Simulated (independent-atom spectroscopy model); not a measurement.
Model calculation of the refractive index n = 1 − δ + i β from Henke atomic scattering factors, independent atoms; the tables cover 30 eV to 30 keV.

The intended calculation: NaAsF₆, density 3.323 g/cm³, photon energy 929.7 eV.

Question: This was typed. What does the program do?

```yaml
formula: NaAsF6
density: 0.3323   # g/cm3
photon_energy: 929.7   # eV
```

Answer: It runs and returns δ = 6.231e-05, β = 1.633e-05. The density was typed ten times too small, and δ and β scale with it. The sound input gives δ = 6.231e-04 and β = 1.633e-04.
